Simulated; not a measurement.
SrClF:
```
SrClF
1.0
    4.08520     0.00000     0.00000
    0.00000     4.08520     0.00000
    0.00000     0.00000     6.91327
Sr Cl F
2 2 2
Direct
  0.00000   0.50000   0.79868
  0.50000   0.00000   0.20132
  0.50000   0.00000   0.64362
  0.00000   0.50000   0.35638
  0.50000   0.50000   0.00000
  0.00000   0.00000   0.00000
```

Relaxed with PBEsol. Special points in fractions of this cell's reciprocal vectors: Γ (0.000, 0.000, 0.000); X (0.000, 0.500, 0.000); M (0.500, 0.500, 0.000); Z (0.000, 0.000, 0.500); R (0.000, 0.500, 0.500); A (0.500, 0.500, 0.500).

List the band energies nearest the valence-band maximum at these points for DFT-PBEsol with PAW potentials.

In eV from the valence-band maximum; about four levels below and three above (degenerate sets whole), none deeper than 8.9 eV; points with the same levels are listed once.

| k | below | above |
|---|---|---|
| Γ | -0.99 -0.99 -0.01 0.00 0.00 | 5.72 6.14 7.32 |
| X | -0.68 -0.68 -0.33 -0.33 | 7.02 7.02 7.83 7.83 |
| M | -0.75 -0.75 -0.37 -0.37 | 7.86 7.86 8.28 8.28 |
| Z | -0.83 -0.83 -0.64 -0.06 -0.06 | 6.54 6.55 7.22 |
| R | -0.64 -0.64 -0.18 -0.18 | 7.15 7.15 8.35 8.35 |
| A | -0.59 -0.59 -0.46 -0.46 | 8.40 8.40 8.58 8.58 |

Space group P4/nmm. The workflow started from a Materials Project entry (that database holds measured and hypothetical structures alike); the Crystallography Open Database files this formula in space group No. 129, but the cells were not matched. Whether it is the stable phase at ambient conditions was not checked. The PBEsol relaxation kept the symmetry of its start; whether a distortion lowers the energy is not shown. Spin–orbit coupling is left out wherever it is not named.

Potentials: the later of the program's two PAW sets.
